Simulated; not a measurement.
An input for a plane-wave PAW code:

```yaml
crystal:
  lattice:
    - [0.0, 3.4065719884, 0.0]
    - [3.4065719884, 0.0, 0.0]
    - [3.4065719884, 3.4065719884, -7.4150446091]
  atoms:
    - { symbol: Cm, position: [0.0, 0.0, 1.0], spin: 7.0 }
    - { symbol: F, position: [0.3345530827, 0.3345530827, 0.6654469173] }
    - { symbol: F, position: [0.6654469173, 0.6654469173, 0.3345530827] }
    - { symbol: Cm, position: [0.0, 0.0, 0.5], spin: -7.0 }
    - { symbol: F, position: [0.3345530827, 0.3345530827, 0.1654469173] }
    - { symbol: F, position: [0.6654469173, 0.6654469173, 0.8345530827] }
basis:
  ecutwfc: 420
  ecutrho_ratio: 4
kpoints:
  mp_grid: { grid: [14, 14, 7] }
hamiltonian:
  xc: pbe
scf:
  occupations: { method: gaussian, width: 0.05 }
output:
  forces: true
  stress: true
  eigenvalues: true
  populations: true
magnetization:
  spin_polarized: true
```

The start was a prototype's sites filled with these elements, not a measured cell.

What the program printed, in part:

```
Pseudopotentials: kind: paw
Pseudopotential: Cm, paw, valence charge 18, recommended cutoff 420 eV (normal), Cm.paw
Pseudopotential: F, paw, valence charge 7, recommended cutoff 420 eV (normal), F.paw
Crystal: 6 atoms, lattice volume = 86.050 Å³
Basis set: ecut = 420 eV, 1685 PW (Γ), exchange–correlation on 48×48×120 points (8 copies of the dense FFT grid, shifted against one another)
Bands: 47, of which v1, the nominal top of the filled ones, is band 32 counted from 1 (31 counted from 0)
Symmetry: 16 space group operations
Space group: P4/mmm (ITA 123), of the structure as read, at distance tolerance 4.4e-5 Å
Magnetic group: BNS 123.350 (UNI 1010), of the structure as read, at distance tolerance 4.4e-5 Å
k-points: 144 of 1372
Initial density: superposition of atomic densities (chi_scale 0.1, normalization cell, long waves kept (reshape's long-wave potential 0.01 eV rms))
Starting moments: Σ|m| = 14 μB on 2 of 6 sites
Starting magnetic order: antiferromagnet; a translation exchanges its spin sublattices: spin-degenerate at every k-point
Initial wavefunctions: pseudopotential atomic-orbital guess
Functional: x = pbe(κ = 0.804, μ = 0.21951), c = pbe(β = 0.06672)
```

SCF trace (energy estimate counted from the last row; the run made several SCF loops, for ionic steps, more bands or searches for a lower state, numbered loop.iteration):
```
iteration  ΔE (eV)  density residual (eV)
      1.1  -17.651                 1.12e2
      1.2   -3.446                 1.54e1
      1.3   -1.690                 5.58e0
      1.4    0.246                2.70e-1
      1.5    0.143                1.02e-1
      1.6    0.037                2.67e-2
      1.7    0.010                1.08e-2
      1.8  4.5e-03                1.08e-3
      1.9  2.3e-04                1.58e-4
     1.10  6.9e-05                6.70e-6
     1.11  8.0e-06                2.83e-6
     1.12  1.0e-06                1.85e-7
     1.13    0.000                4.67e-9
     1.14    0.000                3.98e-9
      2.1    0.000                3.97e-9
      2.2    0.000                6.43e-8
```

```
SCF 2 converged in 2 iterations: F = -35628.919502 eV  dr2 = 6.43e-8
SCF converged after 14 iterations
Magnetization: 0.0000 μB (32.0000 up, 32.0000 down)
Absolute magnetization: 13.9249 μB (∫|ρ↑−ρ↓|, with the PAW one-centre terms)
Per-site moments (μB) at R_I (Å): [(6.23589, 1.02330), (-0.02068, 1.01211), (-0.02068, 1.01211), (-6.23589, 1.02330), (0.02068, 1.01211), (0.02068, 1.01211)]
Free energy (F): -35628.919502 eV
E sigma→0 (E₀):  -35628.910788 eV
Entropy (-TS):   -0.017428 eV (-2.905 meV/atom)
Fermi energy:    14.931948 eV
--- Forces (eV/Å), atoms counted from 1 ---
  atom   1  Cm     0.00000000     0.00000000     0.00000000
  atom   2  F      0.00000000     0.00000000     0.01693954
  atom   3  F      0.00000000     0.00000000    -0.01693954
  atom   4  Cm     0.00000000     0.00000000     0.00000000
  atom   5  F      0.00000000     0.00000000     0.01693954
  atom   6  F      0.00000000     0.00000000    -0.01693954
--- Stress (GPa, compression-positive) ---
       -0.002418       0.000000       0.000000
        0.000000      -0.002418       0.000000
        0.000000       0.000000      -0.012697
  P = ⅓ Tr σ = -0.0058 GPa (-0.058 kbar)
--- Löwdin populations: 6 sites ---
  site symbol       q [e]    m [muB]
     0     Cm     17.1705     6.9238
     1      F      7.3877    -0.0170
     2      F      7.3877    -0.0170
     3     Cm     17.1705    -6.9238
     4      F      7.3877     0.0170
     5      F      7.3877     0.0170
```

In short (PBE): pressure 0.0 GPa, gap on the mesh zero (metallic), site spin moments Cm 6.24, -6.24 μB, largest force component 0.017 eV/Å.

It took of the order of 3 core-minutes on a shared host.

Absolute energies hang on the potentials; compare differences alone.

Semilocal functionals without a Hubbard U often give a metal, as here, for f-electron compounds that are insulators. No spin–orbit coupling, a notable omission for heavy elements. The run wasn't fully tested for a lower electronic state. The program warned that another magnetic order may lie lower. Site moments are of spin, integrated over atomic spheres.
